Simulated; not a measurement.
# Er₂Si₃: competing structures

The calculation used DFT PBE, scalar-relativistic, plane waves, PAW, and for the lanthanide a 4f-in-core norm-conserving potential. Settings: cutoff 770 eV, Γ-centred meshes spaced at most about 0.3 Å⁻¹, and about 0.25 Å⁻¹ or finer for metals (2π included), Gaussian smearing. No spin polarisation.

The zero of energy is the elements' standard structures at the same level; no fitted shifts are applied.

All energies are static (0 K, no zero-point motion). Only the structures computed here compete, so a lower one can exist.

Invented guesses were relaxed alike, and ends that match in structure were merged. ΔE counts from the first row. Coordination counts Si atoms around Er (those within 1.25 times the shortest such distance or 1.15 times the sum of covalent radii, 1.27 where that leaves under three; a plus sign parts nearer from farther groups; a slash parts the counts of unlike sites). The ends were matched against large subsets of the Crystallography Open Database and the Materials Project, so a missing match doesn't prove that a structure is unreported.

```tsv
#	reached from	type and space group	atoms	Å³/atom	coordination	ΔE (meV/atom)	gap on mesh (eV)	in databases
1	Sb2Te3 type (R-3m)	R-3m (No. 166)	5	20.1	Er 9	0	0.00	no match
2	Nb3Ga2 type (P4/mbm)	P4/mbm (No. 127)	10	22.5	Er 8	246	0.00	no match
3	Co3Ge2 type (P-6m2)	P-6m2 (No. 187)	5	21.3	Er 2+6/3+6	263	0.00	no match
```

The lowest: Space group R-3m (No. 166), trigonal, a = 4.271 Å, c = 19.080 Å. Er is surrounded by 3 Si at 2.83 Å and 6 Si at 3.02–3.08 Å; Si on a site of symmetry 3m is surrounded by 3 Si at 2.47 Å, 6 Er at 3.02–3.08 Å and 1 Si at 3.12 Å; around Si on a site of symmetry -3m lie 6 Er at 2.83 Å and 2 Si at 3.12 Å. Its energy over the elements is −0.53 eV/atom. A negative formation energy is needed for stability but isn't enough: competing phases decide. An observed structure of this formula, if there is one, may be missing.

```
CELL_PARAMETERS angstrom
2.13554 1.23296 6.35989
-2.13554 1.23296 6.35989
0.00000 -2.46591 6.35989
ATOMIC_POSITIONS crystal
Er 0.59419 0.59419 0.59419
Er 0.40581 0.40581 0.40581
Si 0.83630 0.83630 0.83630
Si 0.16370 0.16370 0.16370
Si 0.00000 0.00000 0.00000
```

The second: Space group P4/mbm (No. 127), tetragonal, a = 7.578 Å, c = 3.909 Å. Er has 2 Si at 2.77 Å and 6 Si at 2.95–3.02 Å; Si on a site of symmetry m2m has 1 Si at 2.32 Å and 6 Er at 2.95–3.02 Å; Si on a site of symmetry 4/m has 4 Er at 2.77 Å. Counting Si atoms around Er, the first has Er 9 and the second has Er 8. The first holds Si–Si nets (shortest 2.47 Å); the second holds Si–Si pairs (shortest 2.32 Å). Cells relaxed within their symmetry can be saddle points. Some candidate types were left out of the draw beforehand, so a known form may be missing.

The lanthanide is trivalent by construction, without f bands, f moments or other valences. The reference runs of the other elements, and any phases without the lanthanide, used 420 eV, which shifts energies against them by under 10 meV/atom. The lanthanide's reference is the lowest of its hcp, dhcp and fcc cells.
